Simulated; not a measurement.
ZnO (rock salt), relaxed with HSE06 (plane waves, PAW): a = b = c = 4.2741 Å, α = β = γ = 90.00°.

| Quantity | Value |
|---|---|
| gap (eV) | 2.71 |
| B₀ by P(V) fit (GPa) | 188 |

The same phase is relaxed and computed with PBE in the same code. What are the cell and these values now?

a = b = c = 4.3299 Å, α = β = γ = 90.00°.

* **gap (eV)**: 0.75
* **B₀ by P(V) fit (GPa)**: 165

Not the usual ambient phase: ZnO, rock salt. All cells were relaxed under the symmetry of their starts (and spin orders); stability against distortions was not tested throughout.

Potentials: the later of the program's two PAW sets.

The program is a plane-wave DFT code.
